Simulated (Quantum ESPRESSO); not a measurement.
# SiAl2GaO5N: convergence and cost over cutoff and k mesh

A calculation, not a measurement. The program is pw.x of Quantum ESPRESSO 7.5 (plane-wave density functional theory). The cell is made up: 10 atoms on a corundum lattice, with randomly drawn elements, strain and displacements, not relaxed. PseudoDojo standard norm-conserving files (v0.5 for PBE, v0.4.1 for LDA and PBEsol) set the functional; there is no spin polarisation, spin-orbit coupling or dispersion term, and the masses in the input are unused placeholders.

Input of the run in row 2:

```
&control calculation='scf', pseudo_dir='./dojo.nc.sr.pbe.v0_5.standard.upf', outdir='./o', disk_io='medium', tprnfor=.true., tstress=.true. /
&system ibrav=0, nat=10, ntyp=5, nbnd=35, ecutwfc=84.00895049, nosym=.true., tot_charge=0,
 occupations='smearing', smearing='fd', degauss=0.0018374661
/
&electrons conv_thr=7.350e-09, electron_maxstep=60, /
ATOMIC_SPECIES
Al 1.0 Al.upf
Ga 1.0 Ga.upf
N 1.0 N.upf
O 1.0 O.upf
Si 1.0 Si.upf
CELL_PARAMETERS angstrom
2.4769 1.43 4.4752
-2.4769 1.43 4.4752
0.0 -2.86 4.4752
ATOMIC_POSITIONS angstrom
Si 0.0146 -0.0262 4.7546
Al 0.0516 -0.027 1.9863
Ga 0.0084 0.0085 8.6722
Al 0.0179 0.0302 11.428
O -0.9157 1.3993 7.8278
O -0.7244 -1.5289 7.841
N 1.7776 0.1005 7.8354
O 0.9586 -1.4282 5.5541
O 0.7431 1.5548 5.6255
O -1.6942 -0.1097 5.5929
K_POINTS automatic
5 5 5 1 1 1
```

The same cell was run at these settings. Meshes are shifted by half a step, and differences are from the last row, which is itself not exact.

| cutoff (eV) | k mesh | k points solved | threshold (eV) | free energy less the last row's (eV) | pressure (GPa) | largest stress difference (GPa) | largest force difference (eV/Å) | iterations | wall time (s) | k-point pools | processor |
| --- | --- | --- | --- | --- | --- | --- | --- | --- | --- | --- | --- |
| 800 | 2 x 2 x 2 | 4 | 1e-04 | 1.746 | -35.69 | 24.84 | 0.037 | 8 | 26 | 1 | AMD EPYC, Zen 5 class |
| 1143 | 5 x 5 x 5 | 63 | 1e-07 | 0.003 | -11.32 | 0.02 | 0.000 | 12 | 475 | 1 | AMD EPYC, Zen 5 class |
| 1437 | 7 x 7 x 7 | 172 | 1e-07 | 0.000 | -11.30 | 0.00 | 0.000 | 12 | 2407 | 1 | AMD EPYC, Zen 5 class |

Each pool is one process. Wall times include start-up and a band step at six k points, which weighs most on the coarsest meshes. The runs were on shared virtual cores whose load varied, so times are rough.